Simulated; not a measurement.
**Question.** P$_{2}$O$_{5}$ in space group Pnma (No. 62; Pearson symbol oP28) is relaxed with PBE in a plane-wave PAW code. What lattice parameters of the conventional cell result?

**Answer.** a = 9.723 Å, b = 4.949 Å, c = 7.420 Å.

**Question.** Give the free coordinates with the occupied sites.

**Answer.** In one choice of origin and axes:

| atom | site | symmetry | x | y | z |
|---|---|---|---|---|---|
| P | 4c | .m. | 0.2499 | 0.2500 | 0.7143 |
| P | 4c | .m. | 0.3930 | 0.2500 | 0.3511 |
| O | 4c | .m. | 0.2244 | 0.7500 | 0.0009 |
| O | 4c | .m. | 0.1336 | 0.7500 | 0.3374 |
| O | 4c | .m. | 0.0375 | 0.2500 | 0.0942 |
| O | 8d | 1 | 0.3530 | 0.0013 | 0.2250 |

**Question.** Is it a metal or does it have a gap at this level?

**Answer.** A gap of 4.82 eV.

The workflow started from a Materials Project entry (that database holds measured and hypothetical structures alike); the Crystallography Open Database files this formula in space group No. 62, but the cells were not matched. Whether it is the stable phase at ambient conditions was not checked. The cell was relaxed with PBE under the symmetry of its start; whether a distortion lowers the energy is not shown. A crystal of weakly bound layers computed without a dispersion correction: the cell and the soft elastic constants depend strongly on that.

Potentials: the later of the program's two PAW sets.
